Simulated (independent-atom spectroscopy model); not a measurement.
Model calculation of the refractive index n = 1 − δ + i β from Henke atomic scattering factors, independent atoms; the tables cover 30 eV to 30 keV.

The intended calculation: Sr₂LiGe₃, density 4.301 g/cm³, photon energy 929.7 eV.

Problem. This was typed. What does the program do?

```yaml
formula: Sr2LiGe3
density: 0.4301   # g/cm3
photon_energy: 929.7   # eV
```

Solution. It runs and returns δ = 6.765e-05, β = 1.386e-05. The density was typed ten times too small, and δ and β scale with it. The sound input gives δ = 6.765e-04 and β = 1.386e-04.
